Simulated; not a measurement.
AlGaAs₂ (P-4m2) was relaxed and computed twice (plane waves, PAW), once with PBE and once with PBEsol.

```
                                                                              run 1                                               run 2
-------------------------------  --------------------------------------------------  --------------------------------------------------
cell                             a = b = 4.0108 Å, c = 5.6596 Å, α = β = γ = 90.00°  a = b = 4.0598 Å, c = 5.7287 Å, α = β = γ = 90.00°
gap (eV)                                                                       1.01                                                0.87
ΔH_f (eV/atom)                                                                -0.37                                               -0.42
B₀ by P(V) fit (GPa)                                                           70.7                                                64.0
electron conductivity mass (mₑ)                                               0.079                                               0.063
```

### Question
Which run used which functional?

### Answer
Run 1 is PBEsol, run 2 is PBE.

Typed or built starts, not in the databases checked: AlGaAs2, P-4m2 (Ga on 1a, As on 2g, Al on 1c). All cells were relaxed under the symmetry of their starts (and spin orders); stability against distortions was not tested throughout. Scalar-relativistic: spin–orbit coupling is off unless named, which matters more the heavier the elements.

Potentials: the earlier of the program's two PAW sets. The files were generated under PBE; for other functionals the program regenerates the frozen cores, and for LDA and PBEsol the local potential too.

The program is a plane-wave DFT code.

Formation energies count from the lowest solids of the elements computed at the same level, not from gases.
